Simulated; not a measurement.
# Stability checks on a candidate for Zr4CN3

The structure comes from a generated guess, relaxed at this level; another structure or a mixture of phases may lie lower.

These are results of DFT PBE, scalar-relativistic, plane waves, PAW, not measurements. The final run on the 8-atom cell used 420 eV, a Γ-centred 8×8×8 mesh, 0.10 eV smearing and no spin polarisation.

```yaml
crystal:
  lattice:
    - [4.62279, 0.00000, 0.00000]
    - [0.00000, 4.62279, 0.00000]
    - [0.00000, 0.00000, 4.62279]
  atoms:
    - { symbol: Zr, position: [0.50000, 0.00000, 0.00000] }
    - { symbol: Zr, position: [0.00000, 0.50000, 0.00000] }
    - { symbol: Zr, position: [0.00000, 0.00000, 0.50000] }
    - { symbol: Zr, position: [0.50000, 0.50000, 0.50000] }
    - { symbol: C, position: [0.00000, 0.00000, 0.00000] }
    - { symbol: N, position: [0.00000, 0.50000, 0.50000] }
    - { symbol: N, position: [0.50000, 0.00000, 0.50000] }
    - { symbol: N, position: [0.50000, 0.50000, 0.00000] }
```

Formation energies are uncorrected and refer to the elements' standard structures at the same level (N₂ as a molecule).

Task: These tests were run: energy against the elements; random kick, then relaxation without symmetry; phonons at Γ. What do they show?

Result:

| test | result |
| --- | --- |
| energy against the elements | −1.55 eV/atom |
| random kick, then relaxation without symmetry | returns |
| phonons at Γ | lowest optical mode 202 cm⁻¹ |

It fails none of these tests. Other phases of the system weren't compared here, so this isn't yet thermodynamic stability. Phonons away from Γ weren't computed.

The reference form of C is held partly by dispersion forces, which this level lacks. The kick test ran on a coarse mesh. The run for the phonons used an 8×8×8 k mesh and Fermi–Dirac smearing of 0.15 eV.

Wall-clock times, where recorded: PBE single point (2 runs, 8 atoms), 1.9 to 6.4 s each; PBE cell relaxation (8 atoms), 32 s; PBE phonon run, 6.8 min. They ran on one thread of Intel Xeon Platinum 8488C (Sapphire Rapids). Launch command: `dft run input.yaml --threads 1 --pin off --max-ram 2048MiB --backend cpu --events-out ev --progress --plain --runs-dir out`. The times give a sense of scale, and aren't a controlled comparison. The hosts were shared, so the times are rough. The program was a development build.
